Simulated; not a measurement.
An input:

Input:
```yaml
crystal:
  lattice:
    - [4.8076808027, 0.0, 0.0]
    - [-2.4038404014, 4.1635737084, 0.0]
    - [0.0, 0.0, 6.5950677073]
  atoms:
    - { symbol: Ta, position: [0.0, 0.5, 0.1666666667] }
    - { symbol: Ta, position: [0.5, 0.0, 0.5] }
    - { symbol: Ta, position: [0.5, 0.5, 0.8333333333] }
    - { symbol: Si, position: [0.8411049453, 0.6822098907, 0.5] }
    - { symbol: Si, position: [0.1588950547, 0.8411049453, 0.8333333333] }
    - { symbol: Si, position: [0.3177901093, 0.1588950547, 0.1666666667] }
    - { symbol: Si, position: [0.1588950547, 0.3177901093, 0.5] }
    - { symbol: Si, position: [0.8411049453, 0.1588950547, 0.8333333333] }
    - { symbol: Si, position: [0.6822098907, 0.8411049453, 0.1666666667] }
kpoints:
  mp_grid: { grid: [10, 10, 6] }
basis: { xc_grid: 2 }
hamiltonian:
  xc: pbe
  pseudopotentials: { paw: { folder: ./paw }, kind: paw }
scf:
  occupations: { method: gaussian, width: 0.05 }
relax:
  f_tol: 0.01
  max_steps: 60
  cell: { stress_tol: 0.015 }
output: { eigenvalues: true }
```

How many symmetry operations and irreducible k-points will the run report?

12 operations, 56 of 600 k-points.

With a cutoff of 420 eV, how many plane waves at Γ?

2555.

It took very roughly 2.4 core-minutes on shared server cores.

Space group P6_222. Symmetry was held in the PBE relaxation. The run is not spin-polarised. Spin–orbit coupling is left out wherever it is not named.

Potentials: the earlier of the program's two PAW sets.

The program is a plane-wave DFT code.
